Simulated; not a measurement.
## LaZn2Rh2: settings compared

input.yaml:

```yaml
crystal:
  lattice:
    - [0.0, 4.247059, 0.0]
    - [4.247059, 0.0, 0.0]
    - [2.12353, 2.12353, -5.449832]
  atoms:
    - { symbol: Rh, position: [0.75, 0.25, 0.5] }
    - { symbol: Rh, position: [0.25, 0.75, 0.5] }
    - { symbol: La, position: [0.0, 0.0, 0.0] }
    - { symbol: Zn, position: [0.378, 0.378, 0.244] }
    - { symbol: Zn, position: [0.622, 0.622, 0.756] }
  symmetry: { tolerance: 0.0003 }
kpoints:
  mp_grid: { grid: [5, 5, 5], shift: [0, 0, 0] }
magnetization:
  spin_polarized: false
scf:
  occupations: { method: fermi_dirac }
hamiltonian:
  pseudopotentials: { kind: paw }
  xc: pbesol
basis:
  ecutwfc: 420
output:
  forces: true
  stress: true
  eigenvalues: true
  write_density: true
  write_potential: true
  elf: true
  volumetric_format: npy
```

Launch command:

```bash
dft run input.yaml --threads 1 --pin off --max-ram 2560MiB --backend cpu --events-out ev --progress --plain --runs-dir out
```

Origin of the cell: a known structure type with other elements, at an estimated volume, so it need not be a known compound.

The smearing width isn't typed, so it takes its default of 0.1 eV.

Output of this run (shortened):

```
SCF iter   1: F=—  HF=-25402.429042 eV  Δρ=6.65e-3  dr2=4.93e-2
SCF iter   2: F=—  HF=-25402.423254 eV  Δρ=2.50e-3  dr2=7.27e-3
SCF iter   3: F=—  HF=-25402.422299 eV  Δρ=1.09e-3  dr2=6.58e-4
SCF iter   4: F=—  HF=-25402.422058 eV  Δρ=3.96e-4  dr2=1.66e-4
SCF iter   5: F=—  HF=-25402.422031 eV  Δρ=1.18e-4  dr2=2.50e-5
SCF iter   6: F=—  HF=-25402.422012 eV  Δρ=3.10e-5  dr2=8.44e-7
SCF iter   7: F=—  HF=-25402.422012 eV  Δρ=9.64e-6  dr2=1.27e-7
SCF iter   8: F=-25402.422012 eV  HF=-25402.422012 eV  Δρ=2.59e-6  dr2=9.00e-9
SCF 1 converged in 8 iterations: F = -25402.422012 eV  dr2 = 9.00e-9
SCF converged after 8 iterations
Free energy (F): -25402.422012 eV
Harris-Foulkes:  -25402.422012 eV  (|F-HF|=6.22e-9)
Internal energy: -25402.300172 eV  (E = F + TS)
E sigma→0 (E₀):  -25402.361092 eV
Entropy (-TS):   -0.121839 eV (-24.368 meV/atom)
Fermi energy:    12.953002 eV
--- Per-component energies (eV) ---
  E_band       = -308.613956
  E_kinetic    = 1598.761034
  E_local      = -8613.329920  (includes V_loc(G=0)·N_el)
  E_nonlocal   = 2036.609425
  E_hartree    = 3432.671924
  E_xc         = -849.703198
  E_vxc        = -806.256485  (∫ρ·V_xc dr)
  E_paw        = -15951.867109  (= ΣΔE_a)
  E_vpaw       = -1389.748956  (= ΣTr[D̂ρ^β])
  E_aug_tail   = 0.001015  (compensation charges beyond the density's cutoff)
  E_ewald      = -7057.759961
  E_core_change = 2.316619  (= ΣΔE_core)
  E_smearing   = -0.121839  (= −TS)
  Σ components = -25402.422012   (vs F -25402.422012, Δ=0.00e0)
--- Forces (eV/Å), atoms counted from 1 ---
  atom   1  Rh    -0.000000    -0.000000     0.000000
  atom   2  Rh     0.000000     0.000000     0.000000
  atom   3  La     0.000000     0.000000     0.000000
  atom   4  Zn     0.000000     0.000000    -0.120539
  atom   5  Zn    -0.000000    -0.000000     0.120539
  max |Σ_I F_I| component: 4.16e-17 eV/Å
--- Stress (GPa, compression-positive) ---
       -7.079828      -0.000000       0.000000
       -0.000000      -7.079828       0.000000
        0.000000       0.000000     -12.977700
  P = ⅓ Tr σ = -9.0458 GPa (-90.458 kbar)
```

The same input was run again with these changes:

1. `basis.ecutwfc` 420 → "200 eV"; `crystal.symmetry` { tolerance: 0.0003 } → { detect: false }; `scf.occupations.method` fermi_dirac → gaussian; `scf.occupations.width` default → 0.2
2. `scf.n_extra_bands` default → 4; `magnetization` { spin_polarized: false } → { spin_polarized: true } (starts: ferro); typed moments: Rh1 1, Rh2 3, La3 2, Zn4 3, Zn5 1
3. `basis.ecutwfc` 420 → "300 eV"
4. `magnetization` { spin_polarized: false } → { spin_polarized: true, initial_magnetization: 1 }; `scf.max_iter` default → 80; typed moments: none

| run | end | SCF iterations | P (GPa) | max force component (eV/Å) | moment (μB) | ΔE(σ→0) (meV/atom) |
| --- | --- | --- | --- | --- | --- | --- |
| base | converged | 8 | -9.05 | 0.121 | – | 0 |
| 1 | converged | 9 | -8.17 | 0.844 | – | 6924.13 |
| 2 | input refused | 0 | – | – | – | – |
| 3 | converged | 8 | -8.45 | 0.049 | – | 131.79 |
| 4 | converged | 13 | -9.05 | 0.121 | 0.00 | 0.00 |

Energies are compared only where functional, datasets, charge and starting cell are the same.


Caveats of the base run: no moments, though an odd count or open d shells may carry them; no spin-orbit coupling, though heavy elements are present; the k mesh is coarse if the cell is a metal.

Run 1: the cutoff lies below the datasets' advice; wide smearing.
Run 3: the cutoff lies below the datasets' advice.
Run 4: a starting moment was lost.

The base run took 4.7 s on 1 thread of Intel(R) Xeon(R) 6975P-C (Granite Rapids), with other jobs on the host, peak memory 0.53 GiB, from the program's own first density.
